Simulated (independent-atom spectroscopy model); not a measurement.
Calculated for a thin film: kinematic factor at the mean atomic weight, Rutherford cross section in the laboratory frame with L'Ecuyer screening, area = atoms × cross section. Energy loss, isotope splitting and nuclear resonances are left out, resolution is ideal, and atoms about as light as the ion give no peak. Conditions: 2 MeV ⁴He ions, scattering angle 170°.

**Question.** Every element of the compound shows at least one peak. Which elements are present, and in what ratio?

```
energy (keV)  relative intensity
        1275                44.4
        1525                 8.1
        1680               100.0
```

In this model the signal per atom, relative to the largest, is 0.178 for the peak at 1275, 0.489 for the peak at 1525, 1.00 for the peak at 1680.

**Answer.** Zr₆NiCl₁₅. Assignments: 1275 Cl, 1525 Ni, 1680 Zr. Intensity over signal per atom gives Cl 44.4/0.178 ≈ 250, Ni 8.1/0.489 ≈ 17, Zr 100.0/1.00 ≈ 100, in the ratio 15 : 1 : 6.
